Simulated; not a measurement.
Relaxed P (space group R-3m):

```
CELL_PARAMETERS angstrom
      3.42805     1.97918     5.82947
     -1.71402     0.98959     2.91473
      0.00000    -1.97918     2.91473
ATOMIC_POSITIONS crystal
  P  0.11687 0.23375 0.23375
  P  0.61687 0.23375 0.23375
  P  0.38313 0.76625 0.76625
  P  0.88313 0.76625 0.76625
```

A phonon eigenvector at L = (0.5, 0.0, 0.0) is frozen into this cell: atom i moves by Q times the vector below, so Q is the largest atomic displacement, in Å. The cell is held. (q is in reciprocal vectors of the primitive cell; the cell shown is doubled to hold the pattern.)

```tsv
atom	x	y	z
P1	-0.500	0.866	0.000
P2	0.500	-0.866	0.000
P3	0.500	-0.866	0.000
P4	-0.500	0.866	0.000
```

The numbers are results of LDA (plane waves to 420 eV, PAW, scalar-relativistic), not measurements. k mesh 8×16×16 (Γ-centred), Fermi-Dirac smearing 0.05 eV. Energies are smeared free energies. With partly filled bands, energies and forces of such displacements shift with the k mesh and the smearing. P was relaxed with its symmetry unable to fall. This structure of P comes from the Materials Project and wasn't matched to a measured cell, so whether it has been observed is unchecked; the measured ambient cells at hand have space group No. 13 or 64. The zero of ΔE is the undisplaced structure.

| Q (Å) | ΔE (eV/cell) |
|---|---|
| -0.280 | 0.673 |
| -0.187 | 0.317 |
| -0.093 | 0.082 |
| 0.000 | 0.000 |
| 0.093 | 0.082 |
| 0.187 | 0.317 |
| 0.280 | 0.673 |

**Question.** Which DFPT wavenumber at L = (0.5, 0.0, 0.0) belongs to this mode?
A. 397 cm⁻¹
B. 239 cm⁻¹
C. 356 cm⁻¹
D. 206 cm⁻¹

**Answer.** D, 206 cm⁻¹. The curvature of the scan gives 205 cm⁻¹

(A displaced cell: forces are minus the slopes of the energy, force constants its curvatures, and phonons follow from these.)
